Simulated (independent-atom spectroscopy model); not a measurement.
Calculated for a thin film: kinematic factor at the mean atomic weight, Rutherford cross section in the laboratory frame with L'Ecuyer screening, area = atoms × cross section. Energy loss, isotope splitting and nuclear resonances are left out, resolution is ideal, and atoms about as light as the ion give no peak. Conditions: 2 MeV ⁴He ions, scattering angle 170°.

Q: Every element of the compound shows at least one peak. Which elements are present, and in what ratio?

| energy (keV) | relative intensity |
| --- | --- |
| 147 | 0.75 |
| 725 | 20.9 |
| 1034 | 6.3 |
| 1527 | 100.0 |

In this model the signal per atom, relative to the largest, is 0.00563 for the peak at 147, 0.0783 for the peak at 725, 0.189 for the peak at 1034, 1.00 for the peak at 1527.

A: Li₄MgCo₃O₈. Assignments: 147 Li, 725 O, 1034 Mg, 1527 Co. Intensity over signal per atom gives Li 0.75/0.00563 ≈ 130, O 20.9/0.0783 ≈ 270, Mg 6.3/0.189 ≈ 33, Co 100.0/1.00 ≈ 100, in the ratio 4 : 8 : 1 : 3.
